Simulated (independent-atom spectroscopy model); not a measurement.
## LaIn₂Ni₃: electron backscattering and penetration

Material: LaIn₂Ni₃, density 8.204 g/cm³ (from a DFT-relaxed cell). Monte Carlo simulation with 6000 electron tracks, free-atom Dirac elastic cross sections and the Joy-Luo stopping power; no straggling, secondaries or channelling.

Beam tilt 0° from the normal.

| beam (keV) | backscatter coefficient | mean exit energy / beam energy | depth holding 99 % of tracks (nm) | median deposition depth (nm) | radius holding 90 % of exits (nm) |
| --- | --- | --- | --- | --- | --- |
| 2 | 0.35 | 0.71 | 36 | 10 | 16 |
| 3 | 0.35 | 0.71 | 61 | 18 | 30 |
| 30 | 0.37 | 0.73 | 2200 | 660 | 1200 |

Run: 1.1 s of CPU time on 1 thread of Intel(R) Xeon(R) Processor @ 2.60GHz (shared host), peak memory 0.87 GiB.
